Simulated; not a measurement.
CdTe:
```
CdTe
1.0
    0.00000     2.99881     2.99881
    2.99881     0.00000     2.99881
    2.99881     2.99881     0.00000
Cd Te
1 1
Direct
  0.00000   0.00000   0.00000
  0.50000   0.50000   0.50000
```

This is the PBEsol-relaxed structure.

Question: All from PBEsol (plane waves, PAW), unless another level is named. Give the electronic character.

Answer: metallic (no gap).

Question: And the density of states at the Fermi level?

Answer: 0.58 states/eV per atom (mean over ±0.08 eV).

Question: And the formation energy from the elements (no fitted shifts)?

Answer: -0.26 eV/atom.

Question: Predict the gap with spin–orbit coupling.

Answer: none (metallic).

Space group Fm-3m (rock salt). This is a known high-pressure phase of the composition, computed here at zero pressure and temperature. The cell was relaxed with PBEsol under the symmetry of its start; its stability against distortions is not shown here. The references are the lowest solids computed at this level, not always the standard phases. Spin–orbit coupling is left out wherever it is not named.

Potentials: the earlier of the program's two PAW sets. The files were generated under PBE; for other functionals the program regenerates the frozen cores, and for LDA and PBEsol the local potential too.
